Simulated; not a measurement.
**Calculated electric field gradients for Li₄Be₃As₃BrO₁₂**

The cell is a computed structure from the Materials Project (it need not be an observed phase), atoms as given.

```
CELL_PARAMETERS angstrom
8.41369 0.00000 0.00000
0.00000 8.41369 0.00000
0.00000 0.00000 8.41369
ATOMIC_POSITIONS crystal
Li 0.18043 0.18043 0.18043
Li 0.81957 0.81957 0.18043
Li 0.81957 0.18043 0.81957
Li 0.68043 0.68043 0.68043
Li 0.18043 0.81957 0.81957
Li 0.31957 0.31957 0.68043
Li 0.68043 0.31957 0.31957
Li 0.31957 0.68043 0.31957
Be 0.25000 0.00000 0.50000
Be 0.75000 0.00000 0.50000
Be 0.50000 0.25000 0.00000
Be 0.50000 0.75000 0.00000
Be 0.00000 0.50000 0.25000
Be 0.00000 0.50000 0.75000
As 0.25000 0.50000 0.00000
As 0.75000 0.50000 0.00000
As 0.00000 0.25000 0.50000
As 0.00000 0.75000 0.50000
As 0.50000 0.00000 0.25000
As 0.50000 0.00000 0.75000
Br 0.00000 0.00000 0.00000
Br 0.50000 0.50000 0.50000
O 0.14408 0.13658 0.40969
O 0.85593 0.86342 0.40969
O 0.85593 0.13658 0.59031
O 0.40969 0.14408 0.13658
O 0.63658 0.64407 0.90969
O 0.14408 0.86342 0.59031
O 0.40969 0.85593 0.86342
O 0.36342 0.35592 0.90969
O 0.59031 0.85593 0.13658
O 0.63658 0.35592 0.09031
O 0.59031 0.14408 0.86342
O 0.36342 0.64407 0.09031
O 0.13658 0.40969 0.14408
O 0.64407 0.90969 0.63658
O 0.13658 0.59031 0.85593
O 0.35592 0.09031 0.63658
O 0.86342 0.59031 0.14408
O 0.64407 0.09031 0.36342
O 0.86342 0.40969 0.85593
O 0.35592 0.90969 0.36342
O 0.90969 0.63658 0.64407
O 0.90969 0.36342 0.35592
O 0.09031 0.36342 0.64407
O 0.09031 0.63658 0.35592
```

Atom numbers follow the list; atoms alike are taken as one site, whose name carries the number of the first.

Level of theory: DFT, r2SCAN, plane waves and PAW, scalar-relativistic, 500 eV cutoff, Γ-centred 3×3×3 k-points, Fermi–Dirac smearing 0.02 eV.

V_zz is the principal component of the electric field gradient with the largest magnitude, η = (V_xx − V_yy)/V_zz and C_Q = eQV_zz/h. Directions are in the Cartesian axes of the cell vectors above, for the atom listed; none is given where the gradient is under 0.02 or η is above 0.95.

Q: Give the quadrupolar parameters of the distinct sites.

A: 

| site | first atom | first shell | V_zz (10²¹ V/m²) | η | direction of V_zz (x, y, z) |
| --- | --- | --- | --- | --- | --- |
| Li | 1 | 3 O at 1.99 Å, 1 Br at 2.63 Å; also 3 O at 3.12 Å | 0.041 | 0.00 | 0.58 0.58 0.58 |
| Be | 9 | 4 O at 1.64 Å | -0.017 | 0.00 | – |
| As | 15 | 4 O at 1.72 Å | -0.56 | 0.00 | 1.00 0.00 0.00 |
| Br | 21 | 4 Li at 2.63 Å | 0.00 | – | – |
| O | 23 | 1 Be at 1.64 Å, 1 As at 1.72 Å, 1 Li at 1.99 Å; also 1 Li at 3.12 Å | 13.82 | 0.29 | 0.72 -0.57 -0.41 |

An axis of threefold or higher order runs through Li, Be and As, so V_zz lies along it and η is zero. Br sits on a cubic site, where every gradient vanishes.

At this cell the r2SCAN pressure is -6 GPa, so with r2SCAN the cell would shrink if it were relaxed. The entry's cell may itself be off. The largest force is 1.0 eV/Å, so the atoms aren't at the calculated equilibrium and relaxing them would move these values.

The run behind this (46 atoms in its input) took 2.1 min of wall time on one thread of Arm Neoverse V2. Command: `dft run input.yaml --threads 1 --pin off --max-ram 2560MiB --backend cpu --events-out ev --progress --plain --runs-dir out`. The host was shared with other jobs. The program was a development build.
